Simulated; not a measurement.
Input:

LiBr (rock salt, Fm-3m), a = 5.511 Å, b = 5.511 Å, c = 5.511 Å, α = 90.00°, β = 90.00°, γ = 90.00°; the cell used has 2 atoms.

This is the PBE-relaxed structure.

Question: All from PBE in a plane-wave PAW code, unless another level is named. Estimate the Bader charges.

Answer: Li +0.90, Br -0.90 e.

Question: Predict the Born charges (a third of the trace).

Answer: Li +1.24, Br -1.24 e.

Question: Give the electronic dielectric constant ε∞ (DFPT).

Answer: 3.41.

Question: Next, the static dielectric constant ε0 (ions relaxed, cell fixed)?

Answer: 17.7.

The cell was relaxed with PBE under the symmetry of its start; phonons on a q-mesh show no instability. Spin–orbit coupling is left out wherever it is not named.

Potentials: the later of the program's two PAW sets.
